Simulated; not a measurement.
TiS$_{2}$:
Space group P-3m1 (No. 164); a = b = 3.3508 Å, c = 5.6373 Å, α = β = 90.00°, γ = 120.00°

```csv
atom,site,symmetry,x,y,z
Ti,1a,-3m.,0.0000,0.0000,0.0000
S,2d,3m.,0.6667,0.3333,0.2527
```

Relaxed at zero pressure with DFT-PBEsol with PAW potentials.

### Question
The volume is raised by 9 % and shape and atoms relax at that volume. What pressure results, and how do the axes share the change?

### Answer
-1.0 GPa; a 0.5 %, b 0.5 %, c 7.8 %; the energy rises by 6 meV/atom.

### Question
Give the new structure.

### Answer

Space group P-3m1 (No. 164); a = 3.3688 Å, b = 3.3688 Å, c = 6.0791 Å, α = 90.00°, β = 90.00°, γ = 120.00°

```tsv
atom	site	symmetry	x	y	z
Ti	1a	-3m.	0.0000	0.0000	0.0000
S	2d	3m.	0.6667	0.3333	0.2335
```

The phase is kept; no other phase was compared at this pressure.

Symmetry was held in the PBEsol relaxation; of distortions, only those at the zone centre were tested. The workflow began spin-polarised and lost its moments. A crystal of weakly bound layers computed without a dispersion correction: the cell and the soft elastic constants depend strongly on that.

Potentials: the later of the program's two PAW sets.
